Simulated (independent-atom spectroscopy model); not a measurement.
X-ray reflectivity of B₄C / InP

Simulated: specular X-ray reflectivity by Parratt recursion with Névot-Croce roughness and Henke factors; no beam divergence or background; θ is the grazing angle of incidence, not 2θ. Photon energy 10000 eV; layers from the top.

```csv
layer,density (g/cm³),thickness (nm),roughness of its top (nm)
B₄C,2.16,17.3,0.14
InP,4.81,substrate,0.16
```

(θ (°), log₁₀ R): (0.100, 0.00), (0.150, 0.00), (0.200, -0.07), (0.250, -0.55), (0.300, -1.34), (0.350, -2.95), (0.400, -2.19), (0.450, -2.16), (0.500, -2.74), (0.550, -4.24), (0.600, -2.93), (0.650, -2.89), (0.700, -3.45), (0.750, -4.78), (0.800, -3.46), (0.850, -3.39), (0.900, -3.91), (0.950, -5.36), (1.000, -3.90), (1.050, -3.78), (1.100, -4.24), (1.150, -6.03), (1.200, -4.27), (1.250, -4.10), (1.300, -4.50), (1.350, -6.86), (1.400, -4.60), (1.450, -4.37), (1.500, -4.72), (1.550, -7.01), (1.600, -4.91), (1.650, -4.62), (1.700, -4.91), (1.750, -6.64), (1.800, -5.21), (1.850, -4.85), (1.900, -5.08), (1.950, -6.44), (2.000, -5.50), (2.050, -5.07)

The reflectivity stays below one half from 0.25° on. Away from its ends the grid shows 9 minima deeper than 0.02 in log₁₀ R, and log₁₀ R is -5.1 at 2.05°.
